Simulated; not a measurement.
In plane-wave PAW PBE+D3(BJ), LiNbSe₂ in the hexagonal phase (P6_3/mmc; Se on 4f, Nb on 2b, Li on 2a) relaxes to a = 3.474 Å, c = 13.246 Å. Se has 6 nearest neighbours from 2.59 Å (trigonal prismatic); Nb has 6 nearest neighbours from 2.61 Å (trigonal prismatic); Li has 6 nearest neighbours from 2.59 Å (octahedral). Its formation energy from the elements is -1.15 eV/atom, with no fitted shifts.

It is gapped at this level: 0.61 eV (indirect). The valence maximum lies at Γ and the conduction minimum on the K–Γ line, 45 % of the way from K (6 equivalent valleys). Gap from PBE+D3(BJ) with spin–orbit coupling: 0.60 eV. The electron mass is 0.40, 0.52, 0.64 mₑ (principal values). The hole mass is 0.61, 0.61, 0.78 mₑ (principal values).

An equation-of-state fit gives a bulk modulus of 77.4 GPa. The relaxed-ion elastic constants in GPa are C11 = 167, C12 = 43.8, C13 = 42.8, C33 = 121, C44 = 57.3. The elastic constants imply a Debye temperature near 384 K. Perturbation theory gives ε∞ = 15.9 (xx = yy), 8.73 (zz). Letting the ions move raises it to ε0 = 17.5 (xx = yy), 13.1 (zz). Born charges are Se -0.44, Nb -0.54, Li +1.42 e. Without the LO–TO term the highest mode at Γ lies at 419 cm⁻¹. Bader charges are Se -1.05, Nb +1.24, Li +0.87 e.

A made-up cell: these elements were put on the sites of a structure type; the Crystallography Open Database copy checked does not list it. Its standing as an ambient phase is unchecked. The PBE+D3(BJ) relaxation kept the symmetry of its start; its stability against distortions is not shown here. No spin polarisation was allowed. The references are the lowest solids computed at this level, not always the standard phases. Spin–orbit coupling is left out wherever it is not named.

Potentials: the later of the program's two PAW sets.
